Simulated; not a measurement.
According to plane-wave PAW LDA, Te2W in the hexagonal phase (P6_3/mmc; Te on 4f, W on 2c) relaxes to a = 3.476 Å, c = 13.834 Å. Te has 3 nearest neighbours from 2.70 Å (trigonal pyramidal); W has 6 nearest neighbours from 2.70 Å (trigonal prismatic). Its formation energy from the elements is -0.098 eV/atom, with no fitted shifts.

It is gapped at this level: 0.75 eV (indirect). The valence maximum lies at K and the conduction minimum on the K–Γ line, 42 % of the way from K (6 equivalent valleys). The electron mass is 0.32, 0.36, 0.51 mₑ (principal values). The hole mass is 0.40, 0.40, 0.55 mₑ (principal values).

An equation-of-state fit gives a bulk modulus of 368 kbar. The relaxed-ion elastic constants in GPa are C11 = 149, C12 = 27.1, C13 = 13.7, C33 = 52.2, C44 = 26.4. The elastic constants imply a Debye temperature near 222 K. Without the LO–TO term the highest mode at Γ lies at 248 cm^-1.

The workflow started from a Materials Project entry (that database holds measured and hypothetical structures alike); the Crystallography Open Database copy checked does not list it. COD files the formula under space group No. 31. Its standing as an ambient phase is unchecked. The LDA relaxation kept the symmetry of its start; its stability against distortions is not shown here. The run is not spin-polarised. A crystal of weakly bound layers computed without a dispersion correction: the cell and the soft elastic constants depend strongly on that. The references are the lowest solids computed at this level, not always the standard phases. Scalar-relativistic: spin–orbit coupling is off unless named, which matters more the heavier the elements.

Potentials: the earlier of the program's two PAW sets. The files were generated under PBE; for other functionals the program regenerates the frozen cores, and for LDA and PBEsol the local potential too.
